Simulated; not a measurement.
SnSe in space group Cmcm (No. 63; Sn on 4c, Se on 4c), the unnamed program at the PBE+D3(BJ) level (PAW). The conduction-band minimum lies on the Σ0–Γ line, 34 % of the way from Σ0, with 2 equivalent valleys. Second derivatives d²E/dk² of the lowest band at one valley (eV·Å²), along Cartesian directions:

| direction | d²E/dk² |
|---|---|
| [100] | 22.20 |
| [010] | 26.40 |
| [001] | 5.507 |
| [110] | 24.36 |
| [101] | 13.86 |
| [011] | 15.96 |

**Question.** Find the principal effective masses, the density-of-states mass and the conductivity mass.

**Answer.** Off-diagonal terms follow from H_xy = H[110] − (H_xx + H_yy)/2, and m*/mₑ = 7.620 eV·Å² over each eigenvalue: 0.29, 0.34, 1.4. One valley's DOS mass (m₁m₂m₃)^(1/3) = 0.52, conductivity mass 3/(Σ 1/mᵢ) = 0.42 mₑ.

**Question.** What effective density of states Nc follows at 300 K for parabolic valleys?

**Answer.** Nc = 2.509e19 × 2 × (0.52)^(3/2) ≈ 1.9e19 cm⁻³.

This is a known high-temperature phase of the composition, computed here at zero pressure and temperature. The cell was relaxed with PBE+D3(BJ) under the symmetry of its start. At this level the phase is dynamically unstable (imaginary phonons). Scalar-relativistic: spin–orbit coupling is off unless named, which matters more the heavier the elements.

Potentials: the later of the program's two PAW sets.

Edges and masses are those of Kohn–Sham bands, whose gap is no quasiparticle gap.
